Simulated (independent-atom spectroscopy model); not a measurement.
**X-ray reflectivity of ZnO / GaN**

Simulated: specular X-ray reflectivity by Parratt recursion with Névot-Croce roughness and Henke factors; no beam divergence or background; θ is the grazing angle of incidence, not 2θ. Photon energy 10000 eV; layers from the top.

```
layer  density (g/cm³)  thickness (nm)  roughness of its top (nm)
  ZnO             5.46            1.92                       0.16
  GaN             6.15       substrate                        0.3
```

(θ (°), log₁₀ R): (0.100, -0.02), (0.150, -0.04), (0.200, -0.05), (0.250, -0.09), (0.300, -0.97), (0.350, -1.47), (0.400, -1.82), (0.450, -2.10), (0.500, -2.34), (0.550, -2.55), (0.600, -2.73), (0.650, -2.89), (0.700, -3.03), (0.750, -3.16), (0.800, -3.27), (0.850, -3.37), (0.900, -3.47), (0.950, -3.55), (1.000, -3.63), (1.050, -3.70), (1.100, -3.77), (1.150, -3.84), (1.200, -3.90), (1.250, -3.97), (1.300, -4.03), (1.350, -4.09), (1.400, -4.15), (1.450, -4.21), (1.500, -4.27), (1.550, -4.33), (1.600, -4.39), (1.650, -4.45), (1.700, -4.52), (1.750, -4.58), (1.800, -4.64), (1.850, -4.71), (1.900, -4.77), (1.950, -4.83), (2.000, -4.90), (2.050, -4.96), (2.100, -5.02), (2.150, -5.08), (2.200, -5.14), (2.250, -5.19), (2.300, -5.25), (2.350, -5.30), (2.400, -5.35), (2.450, -5.40), (2.500, -5.44), (2.550, -5.48)

The reflectivity stays below one half from 0.3° on. Away from its ends the grid shows no minima deeper than 0.02 in log₁₀ R, and log₁₀ R is -5.5 at 2.55°.
